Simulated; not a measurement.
An elastic tensor (GPa, Voigt order, standard axes) from the unnamed program at the PBEsol level (PAW):

```
 339  31.6  86.1   0.0   0.0   0.0
31.6   339  26.4   0.0   0.0   0.0
86.1  26.4   427   0.0   0.0   0.0
 0.0   0.0   0.0  76.6   0.0   0.0
 0.0   0.0   0.0   0.0   112   0.0
 0.0   0.0   0.0   0.0   0.0   124
```

Task: Which compound is it?
A. SiO2, Pbcn (Si on 4c, O on 8d)
B. SiRh, Pnma (Si on 4c, Rh on 4c)
C. TiSi2, Fddd (Ti on 8b, Si on 16f)
D. Si, Cmcm (Si on 8f, Si on 8f, Si on 8f)

Result: C, TiSi2, Fddd (Ti on 8b, Si on 16f)

The cell was relaxed with PBEsol under the symmetry of its start; of distortions, only those at the zone centre were tested. No spin polarisation was allowed. As this level gives no gap, shear constants depend on the k-mesh and smearing (Fermi–Dirac, 0.1 eV here).

Potentials: the earlier of the program's two PAW sets. The files were generated under PBE; for other functionals the program regenerates the frozen cores, and for LDA and PBEsol the local potential too.
